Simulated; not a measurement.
RuF$_{2}$:
```yaml
crystal:
  lattice:
    - [3.10145, 0.00000, 0.00000]
    - [-1.55072, 2.68593, 0.00000]
    - [0.00000, 0.00000, 32.00000]
  atoms:
    - { symbol: F, position: [0.33333, 0.66667, 0.45708] }
    - { symbol: Ru, position: [0.00000, 0.00000, 0.50000] }
    - { symbol: F, position: [0.33333, 0.66667, 0.54292] }
```
The run is spin-polarised; directions of the spins, atom by atom: 0 ↑ 0.
The layer is periodic in x and y and isolated along z.

Relaxed with PBE.

Problem. All from DFT-PBE with PAW potentials, unless another level is named. Give the ionisation potential (Kohn–Sham).

Solution. 7.23 eV.

Problem. Give the electron affinity (Kohn–Sham).

Solution. 6.48 eV.

Problem. Next, the electron effective mass, in the valley at Γ?

Solution. band 1: 2.7 mₑ; band 2: 2.0 mₑ.

Space group P-6m2 (1H MX2-type). The layer was typed in or built on a layer type; whether it exists free-standing was not checked. The cell was relaxed with PBE under the symmetry of its start; whether a distortion lowers the energy is not shown. The final state is ferromagnetic, chosen from 2 collinear starts compared on coarse meshes (ties went to the first, and starts can fall back to one state), not a proven ground state. No Hubbard U is applied. Spin–orbit coupling is left out wherever it is not named.

Potentials: the later of the program's two PAW sets.

Edges and masses are those of Kohn–Sham bands, whose gap is no quasiparticle gap.
